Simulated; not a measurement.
Na (bcc (W type), Im-3m) at seven volumes, r²SCAN (plane waves, PAW), scaled uniformly. One row is withheld.

```
V (Å³/atom)  P (GPa)
-----------  -------
34.289          0.86
35.419          0.53
36.549          0.25
37.680          0.00
38.810         -0.21
39.941             ?
41.071         -0.56
```

Problem. Fit the shown pressures and predict the withheld one.

Solution. Third-order Birch–Murnaghan: P = (3/2)B₀(x^(7/2) − x^(5/2))[1 + (3/4)(B′ − 4)(x − 1)] with x = (V₀/V)^(2/3). Least squares on the six rows gives V₀ = 37.689 Å³/atom, B₀ = 7.634 GPa, B′ = 3.69. At V = 39.941, x = 0.9620 and P = -0.40 GPa. The run itself gave -0.40 GPa.

The r²SCAN relaxation kept the symmetry of its start.

Potentials: the earlier of the program's two PAW sets. The files were generated under PBE; for other functionals the program regenerates the frozen cores, and for LDA and PBEsol the local potential too.
